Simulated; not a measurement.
A starting guess for SiO2:

```
CELL_PARAMETERS angstrom
      3.31343     0.00000     0.00000
      0.00000     4.04402     0.00000
      0.00000     0.00000     2.52455
ATOMIC_POSITIONS crystal
  Si 0.00000 0.00000 0.00000
  Si 0.50000 0.50000 0.50000
  O  0.20040 0.37870 0.00000
  O  0.70040 0.12130 0.50000
  O  0.29960 0.87870 0.50000
  O  0.79960 0.62130 0.00000
```

What pressure and largest force component does DFT-PBE with PAW potentials find here?

196.3 GPa and 10.90 eV/Å.

Cell and atoms are relaxed under the start's symmetry. What changes?

The volume grows by 42.7 % and the energy changes by -2025 meV/atom; space group P4_2/mnm (from Pnnm). Structure at the end of this first relaxation, on a coarse k-mesh:
```
CELL_PARAMETERS angstrom
      4.23605     0.00000     0.00000
      0.00000     4.23626     0.00000
      0.00000     0.00000     2.69043
ATOMIC_POSITIONS crystal
  Si 0.00000 0.00000 0.00000
  Si 0.50000 0.50000 0.50000
  O  0.30697 0.30700 0.00000
  O  0.80697 0.19300 0.50000
  O  0.19303 0.80700 0.50000
  O  0.69303 0.69300 0.00000
```

This is a known high-pressure phase of the composition, computed here at zero pressure and temperature. Symmetry was held in the PBE relaxation; whether a distortion lowers the energy is not shown.

Potentials: the later of the program's two PAW sets.
